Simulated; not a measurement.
Bi:
```
CELL_PARAMETERS angstrom
      4.51787     0.00000     0.00000
      0.00000     4.92690     0.00000
      0.00000     0.00000    33.00000
ATOMIC_POSITIONS crystal
  Bi 0.00000 0.01717 0.55086
  Bi 0.50000 0.51717 0.44914
  Bi 0.50000 0.60269 0.53915
  Bi 0.00000 0.10269 0.46085
```
The layer is periodic in x and y and isolated along z.

Relaxed with r²SCAN+D4. Special points in fractions of this cell's reciprocal vectors: Γ (0.000, 0.000, 0.000); X (0.500, 0.000, 0.000); S (0.500, 0.500, 0.000); Y (0.000, 0.500, 0.000).

List the band energies nearest the valence-band maximum at these points for r²SCAN+D4 (plane waves, PAW).

In eV from the valence-band maximum; about four levels below and three above (degenerate sets whole), none deeper than 8.9 eV; … stands for higher levels left out; points with the same levels are listed once.

| k | below | above |
|---|---|---|
| Γ | -2.82 -1.74 -1.46 -0.70 | 0.50 2.35 2.50 |
| X | -1.84 -1.84 -1.46 -1.46 | 0.70 0.70 1.00 1.00 |
| S | -3.41 -3.41 -1.97 -1.97 | 2.04 2.04 … |
| Y | -1.36 -1.36 -0.90 -0.90 | 0.80 0.80 1.45 1.45 |

Space group Pmn2_1 (polar puckered (GeS)-type). The layer was typed in or built on a layer type; whether it exists free-standing was not checked. Symmetry was held in the r²SCAN+D4 relaxation; whether a distortion lowers the energy is not shown. Spin–orbit coupling is left out wherever it is not named.

Potentials: the later of the program's two PAW sets.
